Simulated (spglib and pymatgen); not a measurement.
## ZrSi₂ structure problem

```cif
data_Si8Zr4
_chemical_formula_sum 'Zr4 Si8'
_space_group_name_H-M_alt 'Cmcm'
_space_group_IT_number 63
_space_group_name_Hall '-C 2c 2'
_cell_length_a 3.68348
_cell_length_b 14.87114
_cell_length_c 3.67325
_cell_angle_alpha 90.000
_cell_angle_beta 90.000
_cell_angle_gamma 90.000
loop_
_atom_site_label
_atom_site_type_symbol
_atom_site_symmetry_multiplicity
_atom_site_Wyckoff_symbol
_atom_site_fract_x
_atom_site_fract_y
_atom_site_fract_z
_atom_site_occupancy
Zr1 Zr 4 c 0.00000 0.10591 0.75000 1
Si1 Si 4 c 0.00000 0.55146 0.25000 1
Si2 Si 4 c 0.00000 0.25025 0.25000 1
```

Q: Compute the powder pattern for Cu Kα radiation (λ = 1.54184 Å).

A: Simulated powder pattern, Cu Kα, λ = 1.54184 Å (kinematic, ideal powder, no thermal factors, no anomalous dispersion; the 30 strongest lines at most, above 1 %, up to 2θ = 90°):

```tsv
2θ (°)	I/Imax (%)	hkl
11.90	6.1	(020)
23.94	9.6	(040)
24.90	18	(110)
27.08	38	(021)
30.23	16	(130)
35.02	10	(111)
36.24	17	(060)
38.92	22	(150)
39.11	100	(131)
44.08	18	(061)
49.49	15	(200)
49.64	15	(002)
55.39	8.0	(081)
55.88	3.4	(171)
56.31	3.9	(112)
57.32	9.3	(221)
59.23	4.6	(132)
61.51	9.3	(190)
62.87	6.4	(260)
62.99	6.4	(062)
64.81	9.6	(152)
68.41	9.3	(261)
72.71	9.4	(202)
77.44	5.9	(281)
79.98	6.1	(1 11 1)
82.07	3.8	(0 12 1)
82.84	8.1	(192)
84.05	5.8	(262)
85.69	10	(331)
85.92	10	(133)
```

The structure is the DFT-relaxed one (GGA, GGA+U or r2SCAN) of Materials Project entry mp-1515. (spglib and pymatgen; tolerance 0.01 Å.)
